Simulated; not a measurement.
Input:

VBiO₄:
```cif
data_Bi2O8V2
_chemical_formula_sum 'V2 Bi2 O8'
_space_group_name_H-M_alt 'P 1'
_space_group_IT_number 1
_cell_length_a 6.84616
_cell_length_b 6.84616
_cell_length_c 6.84616
_cell_angle_alpha 136.072
_cell_angle_beta 136.072
_cell_angle_gamma 63.869
loop_
_space_group_symop_operation_xyz
  'x, y, z'
loop_
_atom_site_label
_atom_site_type_symbol
_atom_site_fract_x
_atom_site_fract_y
_atom_site_fract_z
_atom_site_occupancy
V1 V 0.75000 0.25000 0.50000 1
V2 V 0.00000 0.00000 0.00000 1
Bi1 Bi 0.25000 0.75000 0.50000 1
Bi2 Bi 0.50000 0.50000 0.00000 1
O1 O 0.67226 0.06035 0.89013 1
O2 O 0.07774 0.18965 0.60987 1
O3 O 0.17023 0.78214 0.10987 1
O4 O 0.57977 0.46786 0.39013 1
O5 O 0.21786 0.32774 0.38809 1
O6 O 0.53214 0.92226 0.11191 1
O7 O 0.93965 0.82977 0.61191 1
O8 O 0.81035 0.42023 0.88809 1
```

This is the r²SCAN-relaxed structure.

**Question.** All from plane-wave PAW r²SCAN, unless another level is named. Give the Bader charges.

**Answer.** V +2.28, Bi +2.13, O -1.10 e.

Space group I4_1/a. The r²SCAN relaxation kept the symmetry of its start. The run is not spin-polarised. No Hubbard U is applied. Scalar-relativistic: spin–orbit coupling is off unless named, which matters more the heavier the elements.

Potentials: the later of the program's two PAW sets.
